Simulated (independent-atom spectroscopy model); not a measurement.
## X-ray reflectivity of MoS₂ / ZrO₂ / Al₂O₃

Calculated: specular X-ray reflectivity by Parratt recursion with Névot-Croce roughness and Henke factors; no beam divergence or background; θ is the grazing angle of incidence, not 2θ. Photon energy 8047.8 eV; layers from the top.

```
layer  density (g/cm³)  thickness (nm)  roughness of its top (nm)
 MoS₂             4.83            34.9                       0.86
 ZrO₂             5.67            42.3                       0.79
Al₂O₃             3.95       substrate                        0.7
```

```
θ (°)  log₁₀ R
 0.06    -0.01
 0.07    -0.01
 0.08    -0.01
 0.09    -0.01
  0.1    -0.02
 0.11    -0.02
 0.12    -0.02
 0.13    -0.02
 0.14    -0.02
 0.15    -0.03
 0.16    -0.03
 0.17    -0.03
 0.18    -0.03
 0.19    -0.04
  0.2    -0.04
 0.21    -0.04
 0.22    -0.05
 0.23    -0.05
 0.24    -0.06
 0.25    -0.06
 0.26    -0.07
 0.27    -0.08
 0.28    -0.10
 0.29    -0.13
  0.3    -0.17
 0.31    -0.31
 0.32    -0.71
 0.33    -0.51
 0.34    -0.73
 0.35    -0.91
 0.36    -1.30
 0.37    -1.22
 0.38    -1.10
 0.39    -1.29
  0.4    -1.29
 0.41    -1.25
 0.42    -1.48
 0.43    -1.87
 0.44    -1.75
 0.45    -1.66
 0.46    -1.82
 0.47    -1.92
 0.48    -1.75
 0.49    -1.68
  0.5    -1.83
 0.51    -2.15
 0.52    -2.24
 0.53    -2.11
 0.54    -2.15
 0.55    -2.40
 0.56    -2.48
 0.57    -2.23
 0.58    -2.11
 0.59    -2.19
  0.6    -2.43
 0.61    -2.60
 0.62    -2.50
 0.63    -2.45
 0.64    -2.61
 0.65    -2.94
```

The reflectivity stays below one half from 0.31° on. Away from its ends the grid shows 8 minima deeper than 0.02 in log₁₀ R, and log₁₀ R is -2.9 at 0.65°.
